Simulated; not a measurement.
AuIr:
```
AuIr
1.0
    2.52679     0.00000     0.00000
    0.00000     4.68518     0.00000
    0.00000     0.00000    26.00000
Au Ir
1 1
Direct
  0.00000   0.00000   0.50000
  0.50000   0.50000   0.50000
```
Free-standing layer in the xy plane with vacuum along z and no interaction between images.

Relaxed with r²SCAN+D4. Special points in fractions of this cell's reciprocal vectors: Γ (0.000, 0.000, 0.000); X (0.500, 0.000, 0.000); S (0.500, 0.500, 0.000); Y (0.000, 0.500, 0.000).

Q: List the band energies nearest the Fermi level at these points for r²SCAN+D4 in a plane-wave PAW code.

A: In eV from the Fermi level; about four levels below and three above (degenerate sets whole), none deeper than 8.9 eV; points with the same levels are listed once.

```csv
k,below,above
Γ,-3.24 -1.83 -0.90 -0.03,1.19 1.45 1.63
X,-3.19 -2.34 -2.21 -0.64,0.09 3.95 5.87
S,-4.33 -2.32 -1.82 -0.12,0.09 0.48 2.11
Y,-2.51 -2.06 -1.80 -1.24,0.38 1.14 4.48
```

Space group Pmmm. The layer was typed in or built on a layer type; whether it exists free-standing was not checked. It is flat by the symmetry kept. The cell was relaxed with r²SCAN+D4 under the symmetry of its start; its stability against distortions is not shown here. No spin polarisation was allowed. The pairwise dispersion correction was not fitted to metals. Spin–orbit coupling is left out wherever it is not named.

Potentials: the later of the program's two PAW sets.
